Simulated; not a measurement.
A run. Input:

Input:
```yaml
crystal:
  lattice:
    - [0.0, 3.415323801, 3.415323801]
    - [3.415323801, 0.0, 3.415323801]
    - [3.415323801, 3.415323801, 0.0]
  atoms:
    - { symbol: Y, position: [0.0, 0.0, 0.0] }
    - { symbol: Y, position: [0.25, 0.25, 0.25] }
kpoints:
  mp_grid: { grid: [10, 10, 10] }
  band_path:
    path:
      - [[0.0, 0.0, 0.0], [0.5, 0.0, 0.5], [0.625, 0.25, 0.625]]  # Γ-X-U
      - [[0.375, 0.375, 0.75], [0.0, 0.0, 0.0], [0.5, 0.5, 0.5], [0.5, 0.25, 0.75], [0.5, 0.0, 0.5]]  # K-Γ-L-W-X
    npoints: 18
basis: { xc_grid: 2 }
hamiltonian:
  xc: pbesol
  pseudopotentials: { paw: { folder: ./paw }, kind: paw }
scf:
  n_extra_bands: 8
  convergence: { dr2_threshold: 0.0000000001 }
  occupations: { method: gaussian, width: 0.1 }
checkpoint: { write: metal.run }
output:
  forces: true
  stress: true
  eigenvalues: true
  cutoff_correction: 700 eV
  dos:
    e_range: [-15.0, 12.0]
    de: 0.05
    nscf_kmesh: { grid: [16, 16, 16] }
    projected: { site_lists: { cell: [Y] } }
```

Output (shortened):

```
Pseudopotential: Y, paw, valence charge 11
Functional definition: PBEsol
Crystal: 2 atoms, lattice volume = 79.676 Å³
Basis set: ecut = 420 eV, 1471 PW (Γ), exchange–correlation on 72×72×72 points (8 copies of the dense FFT grid, shifted against one another)
Bands: 19, of which v1, the nominal top of the filled ones, is band 11 counted from 1 (10 counted from 0)
Symmetry: 48 space group operations
Space group: Fd-3m (ITA 227), of the structure as read, at distance tolerance 4.3e-5 Å
k-points: 47 of 1000
SCF iter   1: F=—  HF=-7586.196831 eV  |F-HF|=—  |Δ(HF+E_count)|=         —  Δρ=1.03e-2  dr2=4.55e-2  ethr=3.10e-3  ⟨swp⟩=5.3  Hψ=4180  notcnv=0
preconditioner: auto → Kerker (q_TF=auto, 2.202 Å⁻¹)
SCF iter   2: F=—  HF=-7586.186661 eV  |F-HF|=—  |Δ(HF+E_count)|=   1.02e-2  Δρ=5.39e-3  dr2=1.33e-2  ethr=2.07e-4  ⟨swp⟩=1.2  Hψ=1331  notcnv=0  defer=1
SCF iter   3: F=—  HF=-7586.183770 eV  |F-HF|=—  |Δ(HF+E_count)|=   2.89e-3  Δρ=6.63e-4  dr2=3.26e-4  ethr=6.04e-5  ⟨swp⟩=3.0  Hψ=1331  notcnv=0  defer=1
SCF iter   4: F=—  HF=-7586.183855 eV  |F-HF|=—  |Δ(HF+E_count)|=   8.55e-5  Δρ=1.43e-4  dr2=2.37e-5  ethr=1.48e-6  ⟨swp⟩=2.0  Hψ=871  notcnv=0  defer=1
SCF iter   5: F=—  HF=-7586.183856 eV  |F-HF|=—  |Δ(HF+E_count)|=   1.92e-7  Δρ=3.48e-5  dr2=1.15e-6  ethr=1.08e-7  ⟨swp⟩=2.1  Hψ=985  notcnv=0  defer=1
SCF iter   6: F=—  HF=-7586.183856 eV  |F-HF|=—  |Δ(HF+E_count)|=   7.50e-7  Δρ=9.22e-6  dr2=6.72e-8  ethr=5.22e-9  ⟨swp⟩=2.1  Hψ=913  notcnv=0  defer=1
SCF iter   7: F=—  HF=-7586.183856 eV  |F-HF|=—  |Δ(HF+E_count)|=   2.51e-8  Δρ=1.56e-6  dr2=1.84e-9  ethr=3.05e-10  ⟨swp⟩=1.4  Hψ=859  notcnv=0  defer=1
SCF iter   8: F=-7586.183856 eV  HF=-7586.183856 eV  |F-HF|=4.55e-12  |Δ(HF+E_count)|=  4.45e-10  Δρ=2.06e-7  dr2=3.01e-11  ethr=1.00e-12  ⟨swp⟩=7.3  Hψ=3952  notcnv=0
SCF 1 converged in 8 iterations: F = -7586.183856 eV  dr2 = 3.01e-11
NSCF: frozen V_eff on 110 k-points
NSCF: frozen V_eff on 145 k-points
SCF converged after 8 iterations
Free energy (F): -7586.183856 eV
Harris-Foulkes:  -7586.183856 eV  (|F-HF|=4.55e-12)
Internal energy: -7586.161453 eV  (E = F + TS)
E sigma→0 (E₀):  -7586.172655 eV
Entropy (-TS):   -0.022403 eV (-11.201 meV/atom)
Estimated correction to a cutoff of 700 eV: -0.000356 eV
Fermi energy:    6.868499 eV
--- Per-component energies (eV) ---
  E_band       = -302.355093
  E_kinetic    = 632.713336
  E_local      = -1541.713080  (includes V_loc(G=0)·N_el)
  E_nonlocal   = 60.713553
  E_hartree    = 516.691232
  E_xc         = -352.157616
  E_vxc        = -406.963424  (∫ρ·V_xc dr)
  E_paw        = -5528.645563  (= ΣΔE_a)
  E_vpaw       = -80.487840  (= ΣTr[D̂ρ^β])
  E_aug_tail   = 0.000045  (compensation charges beyond the density's cutoff)
  E_ewald      = -1374.060906
  E_core_change = 0.297547  (= ΣΔE_core)
  E_smearing   = -0.022403  (= −TS)
  E_closure    = 0.000000  (closes the sum)
  Σ components = -7586.183856   (vs F -7586.183856, Δ=0.00e0)
  [band-id]    e_kinetic+e_local+e_nonlocal+2·e_hartree+e_vxc+e_vpaw+e_augmentation_tail = -302.354946   (vs E_band -302.355093, Δ=1.47e-4)
--- Forces (eV/Å), atoms counted from 1 ---
  atom   1  Y      0.00000000     0.00000000     0.00000000
  atom   2  Y      0.00000000     0.00000000     0.00000000
  max |Σ_I F_I| component: 8.33e-17 eV/Å
--- Stress (GPa, compression-positive) ---
       -0.082337       0.000000       0.000000
        0.000000      -0.082337       0.000000
        0.000000       0.000000      -0.082337
  P = ⅓ Tr σ = -0.0823 GPa (-0.823 kbar)
--- Band table (eV; the first three rows and the last of 47) ---
  k-point 0: bands = ["-36.2366", "-35.8495", "-16.5121", "-16.5121", "-16.5121", "-15.7528", "-15.7528", "-15.7528", "3.1681", "6.7523", "6.7523", "7.3888", "7.3888", "7.3888", "9.0584", "9.0584", "9.0584", "12.3573", "12.3573"]
  k-point 1: bands = ["-36.2297", "-35.8568", "-16.5216", "-16.5216", "-16.5119", "-15.7540", "-15.7426", "-15.7426", "3.2952", "6.6735", "6.6735", "7.3718", "7.5341", "7.5341", "8.7830", "9.0377", "9.0377", "12.3194", "12.3194"]
  k-point 2: bands = ["-36.2103", "-35.8771", "-16.5452", "-16.5452", "-16.5119", "-15.7565", "-15.7170", "-15.7170", "3.6598", "6.5842", "6.5842", "7.3490", "7.7374", "7.7374", "8.1271", "9.0671", "9.0671", "12.1953", "12.1953"]
  k-point 46: bands = ["-36.0455", "-36.0455", "-16.6945", "-16.6945", "-16.1373", "-16.1373", "-15.5612", "-15.5612", "5.7632", "5.7632", "6.9154", "6.9154", "7.8569", "7.8569", "8.3919", "8.3919", "10.8542", "10.8542", "11.4517"]
```

Cost: very roughly 25 core-seconds on shared cores.

The start of the workflow was typed in or built on a structure type; neither database checked (COD, Materials Project) lists it. It is not the phase usual at ambient conditions (space group No. 194). The cell was relaxed with PBEsol under the symmetry of its start. At this level the phase is mechanically unstable. No spin polarisation was allowed. The volume moved by -24 % from the start of the relaxation. Spin–orbit coupling is left out wherever it is not named.

Potentials: the earlier of the program's two PAW sets. The files were generated under PBE; for other functionals the program regenerates the frozen cores, and for LDA and PBEsol the local potential too.

The program is a plane-wave DFT code.
